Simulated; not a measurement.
A hypothetical polymorph of SnSe in space group Pnma (No. 62; Sn on 4c, Se on 4c), relaxed from an MnP-type cell and not the layered GeS-type phase that SnSe adopts in the same space group, at seven volumes, DFT-PBEsol with PAW potentials, shape and atoms relaxed at each. One row is withheld.

| V (Å³/atom) | P (GPa) |
|---|---|
| 23.410 | 5.09 |
| 24.182 | 2.99 |
| 24.954 | 1.30 |
| 25.725 | -0.02 |
| 26.497 | -1.05 |
| 27.269 | ? |
| 28.041 | -2.38 |

Task: Fit the shown pressures and predict the withheld one.

Result: Third-order Birch–Murnaghan: P = (3/2)B₀(x^(7/2) − x^(5/2))[1 + (3/4)(B′ − 4)(x − 1)] with x = (V₀/V)^(2/3). Least squares on the six rows gives V₀ = 25.715 Å³/atom, B₀ = 38.49 GPa, B′ = 7.51. At V = 27.269, x = 0.9616 and P = -1.81 GPa. The run itself gave -1.83 GPa.

The PBEsol relaxation kept the symmetry of its start. The volume grew by 32 % in the first relaxation, from the MnP-type starting cell to the cell near zero pressure; each row of the table was then relaxed at fixed volume. Scalar-relativistic: spin–orbit coupling is off unless named, which matters more the heavier the elements.

Potentials: the later of the program's two PAW sets.
